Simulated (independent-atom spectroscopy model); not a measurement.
Neutron scattering length density of Na₃ScF₆

Material: Na₃ScF₆, density 2.961 g/cm³ (from a DFT-relaxed cell). Calculated from tabulated bound coherent scattering lengths (real part) and cross sections, with absorption scaled as 1/v; nuclear scattering only.

Wavelength 6 Å.

```
Scattering length density                                : 4.45 × 10⁻⁶ Å⁻²
Critical q                                               : 0.0150 Å⁻¹
Absorption coefficient                                   : 0.761 cm⁻¹
Incoherent coefficient                                   : 0.0733 cm⁻¹
N × coherent cross section (no crystal structure)        : 0.376 cm⁻¹
1/e length, absorption and incoherent                    : 12.0 mm
X-ray scattering length density at Cu Kα (rₑNΣf₁, Henke) : 24.1 × 10⁻⁶ Å⁻²
```
